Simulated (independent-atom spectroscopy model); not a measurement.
Ion backscattering of HfTaNO₃

Material: HfTaNO₃, density 10.277 g/cm³ (from a DFT-relaxed cell). Calculated for a thin film: kinematic factor at the mean atomic weight, Rutherford cross section in the laboratory frame with L'Ecuyer screening, area = atoms × cross section. Energy loss, isotope splitting and nuclear resonances are left out, resolution is ideal, and atoms about as light as the ion give no peak.

Input settings:

```yaml
task: "rbs"
elements: ["Hf", "Ta", "N", "O"]
counts: [1, 1, 1, 3]
density: 10.277   # g/cm^3
ion: "He"
ion_energy: 2.0   # MeV
scattering_angle: 170   # deg
```

Conditions: 2 MeV ⁴He ions, scattering angle 170°.

```csv
energy (keV),assignment,relative intensity,kinematic factor,cross section (b/sr)
623,N,0.79,0.3113,0.0545
725,O,3.2,0.3625,0.0741
1830,Hf,97.3,0.9148,6.71
1832,Ta,100.0,0.9159,6.90
```
